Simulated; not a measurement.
A starting guess for MgTi$_{3}$N$_{3}$O:

```yaml
crystal:
  lattice:
    - [2.99424, 0.00000, 0.00000]
    - [0.00000, 2.99424, 0.00000]
    - [0.00000, 0.00000, 8.46900]
  atoms:
    - { symbol: Ti, position: [0.00000, 0.00000, 0.00000] }
    - { symbol: N, position: [0.50000, 0.50000, 0.00000] }
    - { symbol: Ti, position: [0.50000, 0.50000, 0.25084] }
    - { symbol: N, position: [0.00000, 0.00000, 0.25084] }
    - { symbol: Ti, position: [0.00000, 0.00000, 0.50168] }
    - { symbol: N, position: [0.50000, 0.50000, 0.50168] }
    - { symbol: Mg, position: [0.50000, 0.50000, 0.75252] }
    - { symbol: O, position: [0.00000, 0.00000, 0.75252] }
```

Spin-polarised; directions of the starting spins, atom by atom: ↑ 0 ↑ 0 ↑ 0 0 0.

Task: What pressure and largest force component does DFT-PBEsol with PAW potentials find here?

Result: -4.4 GPa and 2.05 eV/Å.

Task: Cell and atoms are relaxed under the start's symmetry. What changes?

Result: The volume shrinks by 1.1 % and the energy changes by -37 meV/atom; space group P4/mmm (from P4mm). Structure at the end of this first relaxation, on a coarse k-mesh:
```yaml
crystal:
  lattice:
    - [2.96101, 0.00000, 0.00000]
    - [0.00000, 2.96101, 0.00000]
    - [0.00000, 0.00000, 8.56277]
  atoms:
    - { symbol: Ti, position: [0.00000, 0.00000, 0.01566] }
    - { symbol: N, position: [0.50000, 0.50000, 0.00094] }
    - { symbol: Ti, position: [0.50000, 0.50000, 0.25124] }
    - { symbol: N, position: [0.00000, 0.00000, 0.25126] }
    - { symbol: Ti, position: [0.00000, 0.00000, 0.48677] }
    - { symbol: N, position: [0.50000, 0.50000, 0.50162] }
    - { symbol: Mg, position: [0.50000, 0.50000, 0.75124] }
    - { symbol: O, position: [0.00000, 0.00000, 0.75136] }
```

The start of the workflow was typed in or built on a structure type; neither database checked (COD, Materials Project) lists it. Its standing as an ambient phase is unchecked. Symmetry was held in the PBEsol relaxation; its stability against distortions is not shown here. The workflow began spin-polarised and lost its moments.

Potentials: the earlier of the program's two PAW sets. The files were generated under PBE; for other functionals the program regenerates the frozen cores, and for LDA and PBEsol the local potential too.
